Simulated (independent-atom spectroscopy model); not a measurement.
Calculated: specular X-ray reflectivity by Parratt recursion with Névot-Croce roughness and Henke factors; no beam divergence or background; θ is the grazing angle of incidence, not 2θ. Photon energy 6930.3 eV (λ = 1.7890 Å).

Question: A film of Zr lies on InP (density 4.81 g/cm³, roughness 0.79 nm). What thickness, density and surface roughness give this curve?

```
θ (°)  log₁₀ R
  0.1    -0.02
 0.15    -0.03
  0.2    -0.04
 0.25    -0.05
  0.3    -0.08
 0.35    -0.14
  0.4    -0.40
 0.45    -1.07
  0.5    -1.40
 0.55    -1.45
  0.6    -1.75
 0.65    -2.17
  0.7    -2.27
 0.75    -2.24
  0.8    -2.38
 0.85    -2.68
  0.9    -2.95
 0.95    -2.95
    1    -2.93
 1.05    -3.05
  1.1    -3.31
 1.15    -3.55
  1.2    -3.56
 1.25    -3.52
  1.3    -3.61
 1.35    -3.84
  1.4    -4.08
 1.45    -4.13
  1.5    -4.08
 1.55    -4.14
  1.6    -4.32
 1.65    -4.56
  1.7    -4.67
 1.75    -4.64
  1.8    -4.66
 1.85    -4.81
  1.9    -5.03
 1.95    -5.19
    2    -5.19
 2.05    -5.20
  2.1    -5.30
 2.15    -5.50
  2.2    -5.69
 2.25    -5.75
  2.3    -5.76
 2.35    -5.83
  2.4    -5.99
 2.45    -6.18
  2.5    -6.30
 2.55    -6.33
  2.6    -6.38
 2.65    -6.51
  2.7    -6.70
 2.75    -6.85
  2.8    -6.92
 2.85    -6.97
  2.9    -7.07
 2.95    -7.23
    3    -7.40
 3.05    -7.51
```

Answer: The curve was made with thickness 18.8 nm, density 6.08 g/cm³ and roughness 0.67 nm. In a fit the fringe spacing fixes the thickness, the fringe contrast, and the critical angle where the film's is the higher one, the density, and the decay at high angle the roughness. Three successive clear minima on this grid, from 1.2° to 1.7°, give λ/(2Δsin θ) ≈ 21 nm without a refraction correction.
